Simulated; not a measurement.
Relaxed-ion elastic tensor of BaGaHO$_{2}$ in space group P4/mmm (No. 123; Ba on 1d, Ga on 1a, O on 2f, H on 1b) in GPa (Voigt order), DFT-PBEsol with PAW potentials; density 6.56 g/cm³, 12.16 Å³ per atom.

|  | 1 | 2 | 3 | 4 | 5 | 6 |
|---|---|---|---|---|---|---|
| 1 | 220 | 91.3 | 79.0 | 0.0 | 0.0 | 0.0 |
| 2 | 91.3 | 220 | 79.0 | 0.0 | 0.0 | 0.0 |
| 3 | 79.0 | 79.0 | 179 | 0.0 | 0.0 | 0.0 |
| 4 | 0.0 | 0.0 | 0.0 | 91.3 | 0.0 | 0.0 |
| 5 | 0.0 | 0.0 | 0.0 | 0.0 | 91.3 | 0.0 |
| 6 | 0.0 | 0.0 | 0.0 | 0.0 | 0.0 | 114 |

Is the crystal mechanically stable?

Yes: the smallest eigenvalue of C is 91.3 GPa.

Work out the Voigt, Reuss and Hill averages.

K_V = 124, K_R = 122, K_H = 123; G_V = 84.0, G_R = 78.8, G_H = 81.4 GPa.

Give Young's modulus, Poisson's ratio, Pugh's ratio and the universal anisotropy index.

E = 9KG/(3K + G) = 200 GPa; ν = 0.23; K/G = 1.51 (brittle by the Pugh limit of 1.75); A_U = 5G_V/G_R + K_V/K_R − 6 = 0.34.

Estimate the sound speeds and the Debye temperature.

v_l = √((K + 4G/3)/ρ) = 5950 m/s, v_t = √(G/ρ) = 3520 m/s, mean 3900 m/s; Θ = (h/k)(3n/4πV)^(1/3) v_m = 505 K.

Solve the Christoffel equation for the three sound speeds along x, y, z.

Eigenvalues of C_ijkl n_j n_l equal ρv². In km/s, slowest first: x 3.73, 4.17, 5.80; y 3.73, 4.17, 5.80; z 3.73, 3.73, 5.22.

How much does each axis shrink under pressure?

Linear compressibilities β_i = Σ_j S_ij (j = 1 to 3): x 2.3, y 2.3, z 3.6 per TPa.

The start of the workflow was typed in or built on a structure type; neither database checked (COD, Materials Project) lists it. Its standing as an ambient phase is unchecked. The PBEsol relaxation kept the symmetry of its start; phonons show weakly imaginary modes. Spin–orbit coupling is left out wherever it is not named.

Potentials: the earlier of the program's two PAW sets. The files were generated under PBE; for other functionals the program regenerates the frozen cores, and for LDA and PBEsol the local potential too.
